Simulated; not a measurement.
MgTe (NiAs type, P6_3/mmc), PBEsol in a plane-wave PAW code. The conduction-band minimum lies at K, with 2 equivalent valleys. Second derivatives d²E/dk² of the lowest band at one valley (eV·Å²), along Cartesian directions:

| direction | d²E/dk² |
|---|---|
| [100] | 23.71 |
| [010] | 23.71 |
| [001] | 33.65 |
| [110] | 23.71 |
| [101] | 28.68 |
| [011] | 28.68 |

Question: Find the principal effective masses, the density-of-states mass and the conductivity mass.

Answer: Off-diagonal terms follow from H_xy = H[110] − (H_xx + H_yy)/2, and m*/mₑ = 7.620 eV·Å² over each eigenvalue: 0.23, 0.32, 0.32. One valley's DOS mass (m₁m₂m₃)^(1/3) = 0.29, conductivity mass 3/(Σ 1/mᵢ) = 0.28 mₑ.

Question: What effective density of states Nc follows at 300 K for parabolic valleys?

Answer: Nc = 2.509e19 × 2 × (0.29)^(3/2) ≈ 7.8e18 cm⁻³.

The first step of the workflow began from a Materials Project structure, measured or hypothetical; the Crystallography Open Database copy checked does not list it. COD files the formula under space group No. 186. Its standing as an ambient phase is unchecked. Symmetry was held in the PBEsol relaxation; whether a distortion lowers the energy is not shown. Spin–orbit coupling is left out wherever it is not named.

Potentials: the later of the program's two PAW sets.

Edges and masses are those of Kohn–Sham bands, whose gap is no quasiparticle gap.
